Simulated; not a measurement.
Rb2Pd: how the energy converges with the cutoff

Rb2Pd, P1, a = 5.708 Å, b = 5.690 Å, c = 5.833 Å, α, β, γ = 119.2°, 118.5°, 59.3°. The program: PBEsol, PAW, cutoff varied, Γ-centred 6×6×6 mesh on 3 atoms, Gaussian smearing 0.02 eV; no spin polarisation. Single points at one geometry with displaced atoms, the cutoff alone changed; ΔE is the energy at zero smearing over the run at 600 eV. The runs up to 350 eV lie under the cutoff recommended for these PAW datasets.

| cutoff (eV) | ΔE (meV/atom) |
| --- | --- |
| 200 | 3927.40 |
| 250 | 608.76 |
| 300 | 67.00 |
| 350 | 4.15 |
| 420 | ? |

Task: Assume ΔE falls exponentially with the cutoff, fit y = ln ΔE against x, the cutoff in eV, to the other rows, and predict the missing value.

Result: y = 8.276, 6.411, 4.205, 1.423. Means x = 275.0, y = 5.0787; Σ(Δx)² = 12500, ΣΔxΔy = -569.1; the slope is their ratio. y = 17.60 − 0.04553 x, a factor of ten per 51 eV. At 420 eV this gives ΔE = 0.22 meV/atom. The run gave 0.57, a ratio of 0.39. Between neighbouring rows the decay runs from a factor of ten per 41 eV to one per 81 eV, so one exponential is only a rough guide. The fast fall gives way to a slow tail, so a fit to low cutoffs promises convergence too early.

Timing: 6 of the runs behind this (PBEsol single point; inputs of 3 atoms) took 6.6 to 24 s of wall time each (median 13 s), on 2 threads (processor not recorded). The program was a development build.
